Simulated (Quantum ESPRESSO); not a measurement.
# Band energies of SnF₄ monolayer

```xyz
5
Lattice="4.1191 0.0000 0.0000 0.0000 4.1191 0.0000 0.0000 0.0000 16.8000" Properties=species:S:1:pos:R:3 pbc="T T T"
F      0.0000     0.0000     1.8775
F      2.0595     0.0000     0.0000
F      0.0000     2.0595     0.0000
F      0.0000     0.0000    -1.8775
Sn     0.0000     0.0000     0.0000
```

norm-conserving PBE (stringent potentials; Quantum ESPRESSO, 102 Ry, scalar-relativistic); path MΓXM; energies in eV from the valence-band maximum.

```csv
k (1/Å),point,band 21,band 22,band 23,band 24,band 25,band 26,band 27,band 28
0.00,M,-0.71,-0.58,-0.58,0.00,0.00,7.82,9.10,9.10
0.18,,-0.84,-0.52,-0.50,-0.01,-0.01,7.24,9.34,9.58
0.36,,-1.09,-0.42,-0.42,-0.04,-0.04,6.33,10.00,10.20
0.54,,-1.43,-0.34,-0.33,-0.09,-0.08,5.47,10.42,10.48
0.72,,-1.44,-0.28,-0.27,-0.13,-0.13,4.79,9.97,10.16
0.90,,-1.37,-0.24,-0.23,-0.17,-0.17,4.34,9.64,9.87
1.08,Γ,-1.34,-0.22,-0.22,-0.18,-0.18,4.18,9.53,9.75
1.27,,-1.36,-0.25,-0.22,-0.18,-0.15,4.36,9.66,9.88
1.46,,-1.40,-0.33,-0.22,-0.17,-0.09,4.87,10.03,10.09
1.65,,-1.20,-0.44,-0.22,-0.17,-0.03,5.61,9.59,10.63
1.84,X,-1.01,-0.50,-0.22,-0.17,-0.01,6.06,9.10,11.29
1.99,,-0.99,-0.51,-0.24,-0.15,-0.01,6.14,9.11,11.34
2.15,,-0.96,-0.52,-0.30,-0.10,-0.01,6.40,9.12,11.36
2.30,,-0.89,-0.54,-0.39,-0.05,0.00,6.83,9.12,10.50
2.45,,-0.79,-0.57,-0.50,-0.01,0.00,7.41,9.11,9.62
2.60,M,-0.71,-0.58,-0.58,0.00,0.00,7.82,9.10,9.10
```

The PBE gap is indirect, 4.18 eV, from M to Γ; the smallest direct gap is 4.36 eV. The valence-band maximum lies 10.66 eV below the vacuum level.

Spin-orbit splittings are left out.

Geometry relaxed with PBEsol.

This is a model layer cut from the bulk structure; whether it is stable on its own was not checked.
